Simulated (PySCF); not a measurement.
A molecule has these computed properties:

| Quantity | Value |
|---|---|
| highest occupied level (PBE0/def2-TZVP, PySCF; gas phase, geometry PBE0-D3(BJ)/def2-SVP) | -7.63 eV |
| highest occupied level (PBE/def2-TZVP, PySCF; gas phase, geometry PBE0-D3(BJ)/def2-SVP) | -6.32 eV |
| orbital gap (PBE0/def2-TZVP, PySCF; gas phase, geometry PBE0-D3(BJ)/def2-SVP) | 8.37 eV |
| mean static polarisability (PBE/def2-TZVP, PySCF; gas phase, geometry PBE0-D3(BJ)/def2-SVP) | 60.0 bohr³ |
| orbital gap (PBE/def2-TZVP, PySCF; gas phase, geometry PBE0-D3(BJ)/def2-SVP) | 5.96 eV |
| dipole moment (PBE0/def2-TZVP, PySCF; gas phase, geometry PBE0-D3(BJ)/def2-SVP) | 1.97 D |
| mean static polarisability (PBE0/def2-TZVP, PySCF; gas phase, geometry PBE0-D3(BJ)/def2-SVP) | 58.4 bohr³ |
| dipole moment (PBE/def2-TZVP, PySCF; gas phase, geometry PBE0-D3(BJ)/def2-SVP) | 1.89 D |

Question: To which candidate do these values belong?
A) C2H2N3 (SMILES C1=NC=N[N]1, multiplicity 2)
B) C4H7Cl (SMILES CC1(Cl)CC1)
C) CH3FO2Si2 (SMILES O=C1O[Si@H](F)[SiH2]1)
D) C3H5NO2 (SMILES C1=NCOCO1)

Answer: B, C4H7Cl (SMILES CC1(Cl)CC1). The others differ: CH3FO2Si2 (SMILES O=C1O[Si@H](F)[SiH2]1) has dipole moment 3.40 D (PBE/def2-TZVP, PySCF) and orbital gap 3.98 eV (PBE/def2-TZVP, PySCF); C3H5NO2 (SMILES C1=NCOCO1) has dipole moment 1.40 D (PBE/def2-TZVP, PySCF; gas phase, geometry ωB97X-D3(BJ)/def2-SVP) and mean static polarisability 48.8 bohr³ (PBE/def2-TZVP, PySCF; gas phase, geometry ωB97X-D3(BJ)/def2-SVP); C2H2N3 (SMILES C1=NC=N[N]1, multiplicity 2) has dipole moment 0.68 D (PBE/def2-TZVP, PySCF).
